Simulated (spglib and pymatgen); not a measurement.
The cell below is in an arbitrary setting: basis, origin, orientation and order of atoms are not standard.

```
SiP2
1.0
    4.02757     4.16567     5.64607
    4.79808     4.97952    -7.09655
   -2.09478     1.19897    -5.18656
P Si
8 4
Direct
  0.11463   0.50350   0.04651
  0.33121   0.00350   0.54651
  0.54779   0.28692   0.47967
  0.04779   0.78692   0.19625
  0.61463   0.00350   0.32993
  0.83121   0.50350   0.26309
  0.83121   0.28692   0.26309
  0.33121   0.78692   0.97967
  0.33121   0.39521   0.76309
  0.83121   0.39521   0.76309
  0.33121   0.89521   0.26309
  0.83121   0.89521   0.26309
```

### Question
Determine the space group and list the independent atoms.

### Answer
Cubic, point group m-3, Pearson symbol cP12; the primitive cell holds 12 atoms. Sites, in one of the equivalent choices of origin:

Space group Pa-3 (No. 205); a = b = c = 5.721 Å, α = β = γ = 90.00°

```tsv
atom	site	symmetry	x	y	z
Si	4a	.-3.	0.0000	0.0000	0.0000
P	8c	.3.	0.3917	0.3917	0.3917
```

The structure is the DFT-relaxed one (GGA, GGA+U or r2SCAN) of Materials Project entry mp-21065. Worked out with spglib and pymatgen to 0.01 Å.
